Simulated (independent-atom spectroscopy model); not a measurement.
# X-ray reflectivity of NiO / InP

Simulated: specular X-ray reflectivity by Parratt recursion with Névot-Croce roughness and Henke factors; no beam divergence or background; θ is the grazing angle of incidence, not 2θ. Photon energy 10000 eV; layers from the top.

```
layer  density (g/cm³)  thickness (nm)  roughness of its top (nm)
  NiO             6.43            5.59                       0.56
  InP             4.81       substrate                       0.41
```

(θ (°), log₁₀ R): (0.100, -0.03), (0.150, -0.05), (0.200, -0.08), (0.250, -0.33), (0.300, -0.72), (0.350, -1.01), (0.400, -1.29), (0.450, -1.58), (0.500, -1.88), (0.550, -2.22), (0.600, -2.58), (0.650, -2.95), (0.700, -3.22), (0.750, -3.31), (0.800, -3.29), (0.850, -3.27), (0.900, -3.29), (0.950, -3.35), (1.000, -3.45), (1.050, -3.60), (1.100, -3.80), (1.150, -4.04), (1.200, -4.35), (1.250, -4.70), (1.300, -5.00), (1.350, -5.05), (1.400, -4.93), (1.450, -4.83), (1.500, -4.79), (1.550, -4.80), (1.600, -4.87), (1.650, -4.98), (1.700, -5.15), (1.750, -5.38), (1.800, -5.69), (1.850, -6.12), (1.900, -6.74), (1.950, -7.12), (2.000, -6.67), (2.050, -6.38), (2.100, -6.24), (2.150, -6.20), (2.200, -6.23), (2.250, -6.32), (2.300, -6.46), (2.350, -6.66), (2.400, -6.93), (2.450, -7.30), (2.500, -7.84), (2.550, -8.61)

The reflectivity stays below one half from 0.25° on. Away from its ends the grid shows 3 minima deeper than 0.02 in log₁₀ R, and log₁₀ R is -8.6 at 2.55°.
